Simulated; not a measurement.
AcSe in the CsCl-type structure

The computed numbers are results of PBE, scalar-relativistic (no spin polarisation) in a plane-wave PAW code at 600 eV, Γ-centred 10×10×10 mesh, 0.05 eV Gaussian smearing. The datasets are the program's generated set soft_2.

```cif
data_structure
_symmetry_space_group_name_H-M 'P 1'
_symmetry_Int_Tables_number 1
_cell_length_a 3.8474
_cell_length_b 3.8474
_cell_length_c 3.8474
_cell_angle_alpha 90.000
_cell_angle_beta 90.000
_cell_angle_gamma 90.000
_cell_volume 56.95
loop_
_atom_site_label
_atom_site_type_symbol
_atom_site_fract_x
_atom_site_fract_y
_atom_site_fract_z
_atom_site_occupancy
Ac1 Ac 0.00000 0.00000 0.00000 1
Se1 Se 0.50000 0.50000 0.50000 1
```

The start was a prototype's sites filled with these elements, not a measured cell.

The cell above was scaled in volume, its shape and atoms being fixed by the lattice's symmetry. Energies are counted from the cell above.

```tsv
V (Å³/atom)	ΔE (meV/atom)	P (GPa)
26.91	?	?
27.34	9.5	2.8
27.91	2.3	1.3
28.48	0.0	0.0
29.04	2.1	-1.2
29.61	8.2	-2.2
30.47	23.8	-3.6
31.32	46.3	-4.8
```

Problem. Fill in the withheld row.

Solution. ΔE (meV/atom): 18.5, P (GPa): 4.0.

Problem. What do the points give for the equilibrium volume, the bulk modulus and its pressure derivative (third-order Birch–Murnaghan)?

Solution. V0 = 28.48 Å³/atom, B0 = 62 GPa, B0′ = 4.5.

B0·V0 = 62.0 GPa × 28.48 Å³ = 11.02 eV/atom sets the scale: near the minimum ΔE ≈ ½ B0 V0 x², with x = V/V0 − 1, and a pressure of 0.6 GPa squeezes the volume by about 1 %. At the ends of the curve: x = −5.5 % predicts 16.7 meV/atom and the run gives 18.5; x = +10.0 % predicts 55.0 meV/atom and the run gives 46.3. Compression costs more and expansion less than the parabola says, since the crystal stiffens as it shrinks; B0′ measures that.

These numbers lack spin–orbit coupling. The cell is a metal with an odd number of electrons, and spin polarisation wasn't tried.

Cost: 8 of the runs behind this (PBE single point; inputs of 2 atoms) took 8.1 to 36 s of wall time each (median 9.3 s), on 2 threads (processor not recorded). Launch command: `dft run input.yaml --threads 2 --pin off --max-ram 2662MiB --backend cpu --events-out ev --progress --plain --runs-dir out`. The program was a development build.
